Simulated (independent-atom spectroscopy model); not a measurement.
**Angle-resolved photoemission from 21 nm B₄C on InP**

Calculated: angle-resolved photoelectron peak ratio of a uniform film on a substrate, with effective attenuation lengths from TPP-2M inelastic mean free paths (nominal band gaps) corrected for elastic scattering by the single-scattering albedo, Dirac-Hartree-Slater cross sections, magic-angle geometry in the dipole approximation. Angles are from the surface normal. Film B₄C (2.33 g/cm³) on InP (4.81 g/cm³), photon energy 5414.7 eV, peaks B 1s (film) and In 2p3/2 (substrate).

Attenuation lengths: 9.59 nm for the film peak in the film, 3.67 nm for the substrate peak in the film and 2.98 nm in the substrate.

The ratio is R = R∞·[1 − exp(−d/(L_f cos θ))]/exp(−d/(L_s cos θ)), with L_f and L_s the first two lengths and R∞ = 0.03923 the ratio of the bulk signals, which holds the third.

```tsv
emission angle (°)	film/substrate ratio
0	10.6
10	11.7
20	15.6
30	26.7
40	64.8
45	122
50	278
```
